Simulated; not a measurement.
Consider the following.

BeTe:
```cif
data_BeTe
_chemical_formula_sum 'Te1 Be1'
_space_group_name_H-M_alt 'P 1'
_space_group_IT_number 1
_cell_length_a 3.98196
_cell_length_b 3.98196
_cell_length_c 3.98196
_cell_angle_alpha 60.000
_cell_angle_beta 60.000
_cell_angle_gamma 60.000
loop_
_space_group_symop_operation_xyz
  'x, y, z'
loop_
_atom_site_label
_atom_site_type_symbol
_atom_site_fract_x
_atom_site_fract_y
_atom_site_fract_z
_atom_site_occupancy
Te1 Te 0.75000 0.75000 0.75000 1
Be1 Be 0.00000 0.00000 0.00000 1
```

This is the HSE06-relaxed structure.

Problem. All from plane-wave PAW HSE06, unless another level is named. Predict the Bader charges.

Solution. Te -1.53, Be +1.53 e.

Space group F-43m (zinc blende). The cell was relaxed with HSE06 under the symmetry of its start. Spin–orbit coupling is left out wherever it is not named.

Potentials: the later of the program's two PAW sets.
